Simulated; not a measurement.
Computed with an electronic-structure code (plane waves, PAW, 420 eV cutoff): PBEsol, scalar-relativistic, collinear spin, Γ-centred 10×10×6 mesh, 0.05 eV Gaussian smearing. The datasets are the program's generated set soft_2.

A crystal of composition XAs, relaxed at this level of theory, gives this pattern between 10° and 80°.

Cu Kα1 powder pattern (kinematic, no thermal factors).
```tsv
2θ (°)	relative intensity
25.31	3
25.78	13
28.46	100
36.44	48
44.60	36
47.15	26
52.23	12
53.00	7
53.77	18
58.91	12
66.92	9
71.71	18
72.36	15
73.63	7
76.80	11
```

Question: Which lattice and cell does the pattern come from?

Answer: Hexagonal, space group P6_3/mmc (No. 194), a = 4.060 Å, b = 4.060 Å, c = 6.906 Å, α = 90.00°, β = 90.00°, γ = 120.00°. The line positions fix the lattice at most, not the space group, and lines under 1 % of the strongest aren't listed; this is the group of the computed cell.

The calculation on XAs, where X is one element, gave:

```json
{
  "Band gap": "zero (metallic)",
  "Density of states at the Fermi level": "about 0.1 states/(eV·atom)",
  "Magnetic state": "ferromagnetic (the only order tried)",
  "Site spin moments": "X 6.65; As -0.09 μB",
  "Spin moment of the cell": "13.96 μB",
  "f electrons (orthogonalised atomic orbitals)": "X 7.18"
}
```

Sites: X on 2c, As on 2a.

Question: Which element is X?
A. Th
B. Ra
C. Cm
D. Pa

Answer: C. X is Cm, so the compound is CmAs.

The start was a prototype's sites filled with these elements. The Crystallography Open Database lists the compound in space group Fm-3m (rock salt), so this is a trial structure.

Without a U the 5f levels of Cm lie too near the Fermi level, so their share of the states there, and what hangs on it, is overstated. No spin–orbit coupling, a notable omission for heavy elements. The run wasn't fully tested for a lower electronic state. Site moments are of spin, integrated over atomic spheres. No antiparallel order was tried.

Cost: a run of the calculation behind this (4 atoms in its input, 2 SCF iterations) took 34 s of wall time on 4 threads of Intel Xeon Platinum 8488C (Sapphire Rapids). Launch command: `dft run input.yaml --threads 4 --pin off --max-ram 4096MiB --backend cpu --events-out ev --progress --plain --runs-dir out`. The host was shared, so the time is rough. The program was a development build.
